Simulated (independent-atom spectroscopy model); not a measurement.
**Simulated characterisation of Sr₂FeO₄**

Density 5.369 g/cm³ (from a DFT-relaxed cell); formula mass 295 g/mol; mass fractions Sr 59.4 %, Fe 18.9 %, O 21.7 %.

**Photon attenuation.** Computed as the mass-weighted sum of elemental attenuation coefficients from the Elam tables.

| hν (keV) | μ/ρ (cm²/g) | half-value layer (mm) | photo (%) | coherent (%) | incoherent (%) |
| --- | --- | --- | --- | --- | --- |
| 2.07 | 2396 | 0.000539 | 99.8 | 0.2 | 0.0 |
| 5 | 277.8 | 0.00465 | 99.0 | 1.0 | 0.0 |
| 15 | 23.55 | 0.0548 | 95.7 | 3.9 | 0.4 |
| 20 | 42.97 | 0.0300 | 98.3 | 1.5 | 0.3 |
| 40 | 6.571 | 0.196 | 94.6 | 3.4 | 2.0 |
| 100 | 0.6008 | 2.15 | 71.2 | 7.9 | 21.0 |
| 150 | 0.2668 | 4.84 | 47.8 | 8.5 | 43.7 |
| 167 | 0.2248 | 5.74 | 41.2 | 8.3 | 50.6 |
| 356 | 0.1043 | 12.4 | 9.9 | 4.2 | 85.9 |
| 506 | 0.08444 | 15.3 | 4.8 | 2.6 | 92.6 |

**Photoelectron survey.** Simulated survey. Each area is atoms × Dirac-Hartree-Slater cross section × dipole angular factor (unpolarised light) × TPP-2M mean free path, with flat transmission and tabulated elemental binding energies, so there are no chemical shifts. The TPP-2M gap parameter is set to 0, which shortens the paths if the solid is an insulator. Listed are full shells bound by more than 14 eV, with kinetic energy above 150 eV and area above 1 % of the strongest (a doublet is listed only if both partners pass the cuts on binding and kinetic energy, and then whole if its stronger partner passes 1 %); Auger lines and the 2s levels of N, O and F are left out, and shallow levels are bands in real solids.

Conditions: photon energy 1486.7 eV, 60° between source and analyser.

```tsv
binding energy (eV)	assignment	relative intensity
20.1	Sr 4p3/2	11.9
21.6	Sr 4p1/2	6.2
38.9	Sr 4s	6.9
52.7	Fe 3p	18.8
91.3	Fe 3s	8.5
134.2	Sr 3d5/2	63.2
136.0	Sr 3d3/2	43.5
270.0	Sr 3p3/2	88.6
280.3	Sr 3p1/2	45.3
358.7	Sr 3s	36.9
532.0	O 1s	100.0
706.8	Fe 2p3/2	75.1
719.9	Fe 2p1/2	38.4
844.6	Fe 2s	29.4
```

**Electron mean free paths.** Calculated: TPP-2M for λ, Dirac partial waves of free atoms for elastic scattering, and the effective attenuation length L = λ(1 − 0.738 ω), ω being the single-scattering albedo. The TPP-2M gap parameter is set to 0, which shortens the paths if the solid is an insulator. Both formulas are extrapolated above 2 keV.

TPP-2M valence count per formula unit: 36; free-electron plasmon energy 23.3 eV.

```
energy (eV)  inelastic λ (nm)  elastic (nm)  transport (nm)  albedo  attenuation length (nm)
        100             0.499         0.233           0.693   0.418                    0.345
        200             0.656         0.358            1.14   0.364                    0.479
        977              1.88         0.921            6.34   0.228                     1.56
       1000              1.91         0.935            6.53   0.226                     1.59
       1200              2.20          1.05            8.35   0.208                     1.86
       1400              2.48          1.16            10.3   0.194                     2.12
       4420              6.25          2.53            55.1   0.102                     5.78
       8000              10.3          3.90             140   0.068                     9.75
```

**X-ray optical constants.** With n = 1 − δ + iβ, δ and β are computed by summing Henke factors over the formula unit; they are rough near edges. The attenuation length counts photoabsorption alone, and no critical angle is given where β exceeds 0.3 δ.

```
hν (eV)          δ          β  attenuation length (μm)  critical angle (°)
    208  8.672e-03  6.969e-03                   0.0681                   –
    291  6.187e-03  4.376e-03                   0.0775                   –
    800  1.270e-03  5.150e-04                    0.239                   –
  929.7  1.005e-03  3.241e-04                    0.327                   –
 1486.7  4.035e-04  6.458e-05                     1.03                1.63
   1740  2.833e-04  3.717e-05                     1.53                1.36
   2380  1.652e-04  4.296e-05                    0.965                1.04
 8047.8  1.544e-05  8.204e-07                     14.9               0.318
12398.4  6.486e-06  1.647e-07                     48.3               0.206
22162.9  2.063e-06  7.792e-08                     57.1               0.116
```

The total electron density is 1.47 per Å³.
